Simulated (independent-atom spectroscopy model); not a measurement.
Simulated: refractive index n = 1 − δ + i β from Henke atomic scattering factors, independent atoms; the tables cover 30 eV to 30 keV.

The intended calculation: Tb₂Ga₈Co, density 7.966 g/cm³, photon energy 5414.7 eV.

Task: This was typed. What does the program do?

```yaml
formula: TbGa8Co2
density: 7.966   # g/cm3
photon_energy: 5414.7   # eV
```

Result: It runs and returns δ = 4.812e-05, β = 2.824e-06. The atom counts were typed in reverse order, TbGa₈Co₂ for Tb₂Ga₈Co. The sound input gives δ = 4.708e-05 and β = 3.166e-06.
